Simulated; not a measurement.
### Question
Each is relaxed and computed with DFT-LDA with PAW potentials. Which is the only one with a gap?
A) Ge2Mo, MoSi2 or CaC2 type
B) Mo2C, P-3m1 (Mo on 2d, C on 1b)
C) MoP2, Cmc2_1 (Mo on 4a, P on 4a, P on 4a)
D) MoSeS, P-3m1 (Mo on 2c, Se on 2d, S on 2d)

### Answer
D, MoSeS, P-3m1 (Mo on 2c, Se on 2d, S on 2d). MoSeS: gap 0.52 eV (indirect); Mo2C: metal; Ge2Mo: metal; MoP2: metal. Standing as an ambient phase not checked: MoSeS, P-3m1 (Mo on 2c, Se on 2d, S on 2d); Mo2C, P-3m1 (Mo on 2d, C on 1b); Ge2Mo, MoSi2 or CaC2 type; MoP2, Cmc2_1 (Mo on 4a, P on 4a, P on 4a). Weakly bound layers, chains or molecules computed without a dispersion correction, so cells and soft constants are ill determined: MoSeS, P-3m1 (Mo on 2c, Se on 2d, S on 2d). All cells were relaxed under the symmetry of their starts (and spin orders); stability against distortions was not tested throughout. Rows with no word on spin ran without spin polarisation. Spin–orbit coupling is left out wherever it is not named.

Potentials: the later of the program's two PAW sets.
